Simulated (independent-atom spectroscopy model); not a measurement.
Rb₄V₅CdClO₁₅: ion backscattering

Material: Rb₄V₅CdClO₁₅, density 3.276 g/cm³ (from a DFT-relaxed cell). Simulated ion backscattering from a thin film (Rutherford cross sections with L'Ecuyer screening, mean atomic weights, no energy loss or resonances); ideal resolution, and atoms about as light as the ion give no peak.

Conditions: 1.5 MeV ⁴He ions, scattering angle 170°.

```
energy (keV)  assignment  relative intensity  kinematic factor  cross section (b/sr)
         544           O                15.6            0.3625                 0.132
         956          Cl                 5.2            0.6375                 0.657
        1097           V                48.1            0.7316                  1.22
        1245          Rb               100.0            0.8302                  3.16
        1302          Cd                42.0            0.8681                  5.31
```
